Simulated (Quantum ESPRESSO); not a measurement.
**SnH$_{8}$(NF$_{3}$)$_{2}$ (P-3m1) under strain**

```yaml
crystal:
  lattice:
    - [6.28644, 0.00000, 0.00000]
    - [-3.14322, 5.44422, 0.00000]
    - [0.00000, 0.00000, 4.84069]
  atoms:
    - { symbol: Sn, position: [0.00000, 0.00000, 0.00000] }
    - { symbol: H, position: [0.33333, 0.66667, 0.86443] }
    - { symbol: H, position: [0.66667, 0.33333, 0.13557] }
    - { symbol: H, position: [0.51087, 0.75544, 0.57617] }
    - { symbol: H, position: [0.48913, 0.24456, 0.42383] }
    - { symbol: H, position: [0.24456, 0.75544, 0.57617] }
    - { symbol: H, position: [0.75544, 0.24456, 0.42383] }
    - { symbol: H, position: [0.24456, 0.48913, 0.57617] }
    - { symbol: H, position: [0.75544, 0.51087, 0.42383] }
    - { symbol: N, position: [0.33333, 0.66667, 0.65220] }
    - { symbol: N, position: [0.66667, 0.33333, 0.34780] }
    - { symbol: F, position: [0.30437, 0.15218, 0.76849] }
    - { symbol: F, position: [0.69563, 0.84782, 0.23151] }
    - { symbol: F, position: [0.84782, 0.15218, 0.76849] }
    - { symbol: F, position: [0.15218, 0.84782, 0.23151] }
    - { symbol: F, position: [0.84782, 0.69563, 0.76849] }
    - { symbol: F, position: [0.15218, 0.30437, 0.23151] }
```
The cell was made here from a computed Materials Project entry: atoms relaxed in the unchanged cell (PBE without dispersion, pw.x of a modified build of Quantum ESPRESSO, symmetry kept). The parent is SnH8(NF3)2 in P-3m1; whether this form has been observed was not checked. Stability against distortions was not tested.

The last row's change in full: strained by +2 % along the unique axis and by -1 % across it, atoms relaxed (PBE, pw.x of Quantum ESPRESSO); the other rows go along the same path.

Method: field gradients by PBE PAW (JTH datasets; density from pw.x of Quantum ESPRESSO, gradients reconstructed from it by a script), 30 Ha, k-mesh 4×4×5 through Γ. Values are those of the named site's first atom. Cores are frozen. Against all-electron runs on small test molecules, this scheme's |Vzz| missed by −3 to +1 % on H, under 1 % on N, −6 to +4 % (−29 % in KF) on F. Sn had no test against all-electron runs. Spin–orbit coupling is left out, a limit on Sn.

```
axial strain (%)  Vzz Sn (a.u.)  Vzz N (a.u.)  Vzz F (a.u.)
----------------  -------------  ------------  ------------
-2                        0.225         0.063         1.266
0                         0.150         0.062         1.255
+2                        0.089         0.056         1.241
```
